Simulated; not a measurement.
ScP₄Si₂:
```yaml
crystal:
  lattice:
    - [3.58575, 0.00000, 0.00000]
    - [-1.79288, 3.10535, 0.00000]
    - [0.00000, 0.00000, 45.00000]
  atoms:
    - { symbol: P, position: [0.33333, 0.66667, 0.39356] }
    - { symbol: Si, position: [0.66667, 0.33333, 0.41553] }
    - { symbol: P, position: [0.66667, 0.33333, 0.46494] }
    - { symbol: Sc, position: [0.00000, 0.00000, 0.50000] }
    - { symbol: P, position: [0.33333, 0.66667, 0.53506] }
    - { symbol: Si, position: [0.33333, 0.66667, 0.58447] }
    - { symbol: P, position: [0.66667, 0.33333, 0.60644] }
```
Free-standing layer in the xy plane with vacuum along z and no interaction between images.

Relaxed with PBE.

Task: All from the unnamed program at the PBE level (PAW), unless another level is named. Give the dynamical stability at Γ.

Result: no clearly imaginary mode.

Task: Give the highest zone-centre frequency.

Result: 533 cm^-1.

Space group P-3m1 (MA2Z4 (octahedral core, outer Z over the far inner Z)-type). The layer was typed in or built on a layer type; whether it exists free-standing was not checked. The cell was relaxed with PBE under the symmetry of its start. The workflow began spin-polarised and lost its moments. The cell computed holds one Sc atom, so no antiferromagnetic order between Sc atoms was within reach. As this level gives no gap, phonon frequencies hold no LO–TO term and depend on the k-mesh and smearing (Fermi–Dirac, 0.1 eV here).

Potentials: the later of the program's two PAW sets.
